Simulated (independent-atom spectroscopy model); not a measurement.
Model calculation of the refractive index n = 1 − δ + i β from Henke atomic scattering factors, independent atoms; the tables cover 30 eV to 30 keV.

The intended calculation: Er₂B₄O₉, density 6.231 g/cm³, photon energy 6930.3 eV.

**Question.** This was typed. What does the program do?

```yaml
formula: Er9B4O2
density: 6.231   # g/cm3
photon_energy: 6930.3   # eV
```

**Answer.** It runs and returns δ = 2.023e-05, β = 1.598e-06. The atom counts were typed in reverse order, Er₉B₄O₂ for Er₂B₄O₉. The sound input gives δ = 2.235e-05 and β = 1.118e-06.
